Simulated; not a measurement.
Re (dhcp (α-La type)), relaxed and computed with several functionals (plane waves, PAW).

| functional | a (Å) | c (Å) | V (Å³/atom) |
|---|---|---|---|
| PBE+D3(BJ) | 2.758 | 8.899 | 14.65 |
| PBEsol | 2.751 | 8.875 | 14.54 |
| LDA | 2.738 | 8.824 | 14.32 |
| PBE | 2.776 | 8.957 | 14.94 |
| r²SCAN+D4 | (withheld) | (withheld) | (withheld) |
| r²SCAN | 2.759 | 8.910 | 14.68 |

**Question.** Fill in the missing entries.

**Answer.** 
- r²SCAN+D4, a (Å): 2.754
- r²SCAN+D4, c (Å): 8.895
- r²SCAN+D4, V (Å³/atom): 14.61

Not the usual ambient phase: Re, dhcp (α-La type). All cells were relaxed under the symmetry of their starts (and spin orders); stability against distortions was not tested throughout. Rows with no word on spin ran without spin polarisation. Scalar-relativistic: spin–orbit coupling is off unless named, which matters more the heavier the elements.

Potentials: the later of the program's two PAW sets.

The program is a plane-wave DFT code.
